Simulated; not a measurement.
TiPbO3:
```cif
data_O3PbTi
_chemical_formula_sum 'Ti1 Pb1 O3'
_space_group_name_H-M_alt 'Pm-3m'
_space_group_IT_number 221
_space_group_name_Hall '-P 4 2 3'
_cell_length_a 3.93556
_cell_length_b 3.93556
_cell_length_c 3.93556
_cell_angle_alpha 90.000
_cell_angle_beta 90.000
_cell_angle_gamma 90.000
loop_
_atom_site_label
_atom_site_type_symbol
_atom_site_symmetry_multiplicity
_atom_site_Wyckoff_symbol
_atom_site_fract_x
_atom_site_fract_y
_atom_site_fract_z
_atom_site_occupancy
Ti1 Ti 1 b 0.50000 0.50000 0.50000 1
Pb1 Pb 1 a 0.00000 0.00000 0.00000 1
O1 O 3 c 0.00000 0.50000 0.50000 1
```

Relaxed with r²SCAN.

Which orbitals make up the states near the band edges at the r²SCAN level (PAW)?

Top 1 eV of the valence band: O 2p 87 %, Pb 6s 9 %. Bottom 1 eV of the conduction band: Ti 3d 87 %, O 2p 9 %. Projections are on Löwdin-orthogonalised atomic valence shells; empty p or d shells of many metals are not among them.

Tabulate the density of states.

States/eV per cell of 5 atoms, in 0.25 eV bins, energy from the valence-band maximum.

| E (eV) | total | O 2p | Ti 3d | Pb 6p |
|---|---|---|---|---|
| -7.88 | 0.32 | 0.10 | 0.03 | 0.00 |
| -7.63 | 1.88 | 0.53 | 0.16 | 0.03 |
| -7.38 | 3.48 | 0.92 | 0.20 | 0.06 |
| -7.13 | 1.23 | 0.31 | 0.05 | 0.02 |
| -6.88 | 0.59 | 0.14 | 0.02 | 0.01 |
| -6.63 | 0.30 | 0.06 | 0.01 | 0.01 |
| -6.38 | 0.15 | 0.03 | 0.00 | 0.00 |
| -6.13 | 0.05 | 0.01 | 0.00 | 0.00 |
| -5.88 | 0.00 | 0.00 | 0.00 | 0.00 |
| -5.63 | 0.02 | 0.01 | 0.00 | 0.00 |
| -5.38 | 0.32 | 0.20 | 0.06 | 0.06 |
| -5.13 | 0.62 | 0.40 | 0.10 | 0.10 |
| -4.88 | 3.73 | 2.60 | 0.69 | 0.18 |
| -4.63 | 4.30 | 2.94 | 0.95 | 0.20 |
| -4.38 | 3.89 | 2.70 | 0.79 | 0.26 |
| -4.13 | 4.23 | 3.10 | 0.61 | 0.35 |
| -3.88 | 4.47 | 3.38 | 0.52 | 0.36 |
| -3.63 | 4.82 | 3.70 | 0.49 | 0.33 |
| -3.38 | 3.22 | 2.45 | 0.37 | 0.21 |
| -3.13 | 2.86 | 2.23 | 0.33 | 0.12 |
| -2.88 | 3.07 | 2.45 | 0.31 | 0.10 |
| -2.63 | 3.66 | 2.87 | 0.41 | 0.13 |
| -2.38 | 2.21 | 1.68 | 0.26 | 0.08 |
| -2.13 | 3.19 | 2.44 | 0.33 | 0.10 |
| -1.88 | 3.12 | 2.57 | 0.27 | 0.08 |
| -1.63 | 4.12 | 3.61 | 0.24 | 0.08 |
| -1.38 | 6.34 | 5.66 | 0.23 | 0.11 |
| -1.13 | 5.62 | 4.88 | 0.17 | 0.09 |
| -0.88 | 3.64 | 3.15 | 0.08 | 0.05 |
| -0.63 | 3.68 | 3.29 | 0.04 | 0.03 |
| -0.38 | 0.74 | 0.59 | 0.01 | 0.01 |
| -0.13 | 0.14 | 0.10 | 0.00 | 0.00 |
| 0.12 | 0.00 | 0.00 | 0.00 | 0.00 |
| 0.37 | 0.00 | 0.00 | 0.00 | 0.00 |
| 0.62 | 0.00 | 0.00 | 0.00 | 0.00 |
| 0.87 | 0.00 | 0.00 | 0.00 | 0.00 |
| 1.12 | 0.00 | 0.00 | 0.00 | 0.00 |
| 1.37 | 0.00 | 0.00 | 0.00 | 0.00 |
| 1.62 | 0.00 | 0.00 | 0.00 | 0.00 |
| 1.87 | 0.08 | 0.00 | 0.08 | 0.00 |
| 2.12 | 1.14 | 0.05 | 1.08 | 0.00 |
| 2.37 | 1.38 | 0.11 | 1.24 | 0.01 |
| 2.62 | 1.83 | 0.20 | 1.57 | 0.04 |
| 2.87 | 2.37 | 0.30 | 1.92 | 0.11 |
| 3.12 | 2.91 | 0.41 | 2.28 | 0.17 |
| 3.37 | 4.53 | 0.73 | 3.43 | 0.29 |
| 3.62 | 6.20 | 1.03 | 4.57 | 0.48 |
| 3.87 | 3.16 | 0.46 | 2.24 | 0.38 |
| 4.12 | 1.59 | 0.21 | 0.90 | 0.32 |
| 4.37 | 1.51 | 0.11 | 0.79 | 0.38 |
| 4.62 | 1.98 | 0.19 | 0.92 | 0.58 |
| 4.87 | 2.42 | 0.27 | 0.94 | 0.90 |
| 5.12 | 2.80 | 0.39 | 1.12 | 0.95 |
| 5.37 | 1.83 | 0.33 | 0.75 | 0.57 |
| 5.62 | 1.68 | 0.33 | 0.44 | 0.78 |
| 5.87 | 3.37 | 0.64 | 0.73 | 1.76 |
| 6.12 | 4.01 | 0.77 | 0.80 | 2.18 |
| 6.37 | 2.92 | 0.57 | 0.60 | 1.59 |
| 6.62 | 3.76 | 0.76 | 0.77 | 2.06 |

This is a known high-temperature phase of the composition, computed here at zero pressure and temperature. The cell was relaxed with r²SCAN under the symmetry of its start. At this level the phase is dynamically unstable (imaginary phonons). The run is not spin-polarised. Spin–orbit coupling is left out wherever it is not named.

Potentials: the earlier of the program's two PAW sets.
